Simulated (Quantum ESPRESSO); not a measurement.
## Zn₃CdSe₄: field gradients at the nuclei

```
CdZn3Se4
1.0
    5.78113     0.00000     0.00000
    0.00000     5.78113     0.00000
    0.00000     0.00000     5.78113
Zn Cd Se
3 1 4
Direct
  0.00000   0.50000   0.50000
  0.50000   0.00000   0.50000
  0.50000   0.50000   0.00000
  0.00000   0.00000   0.00000
  0.73850   0.73850   0.26150
  0.73850   0.26150   0.73850
  0.26150   0.26150   0.26150
  0.26150   0.73850   0.73850
```
Geometry: a computed entry of the Materials Project; it was not checked against measured cells. It is Zn3CdSe4 in P-43m; whether this form has been observed was not checked. Stability against distortions was not tested.

Convention: |Vzz| is the largest principal value, η_Q = (Vxx − Vyy)/Vzz, |C_Q| = |eQVzz/h|. Cores are frozen. Against all-electron runs on small test molecules, this scheme's |Vzz| missed by +4 % on Zn. Se had no test against all-electron runs.

Quadrupole moments taken as inputs (sizes, barn, from the tables of PySCF and pymatgen): ⁶⁷Zn 0.15.

What do the calculations give at each independent site (field gradients by the PAW reconstruction of the field gradient on a scalar-relativistic PBE ground state (a modified build of Quantum ESPRESSO, JTH datasets), 20 Ha, k-mesh 4×4×4 through Γ)?


```csv
site,site symmetry,Vzz (10²¹ V/m²),η_Q,∣C_Q∣ (MHz)
"Zn (atoms 1, 2, 3)",-42m,-1.24,0.00,4.51 (⁶⁷Zn)
Cd (atom 4),-43m,0,–,–
"Se (atoms 5, 6, 7, 8)",3m,-3.35,0.00,–
```
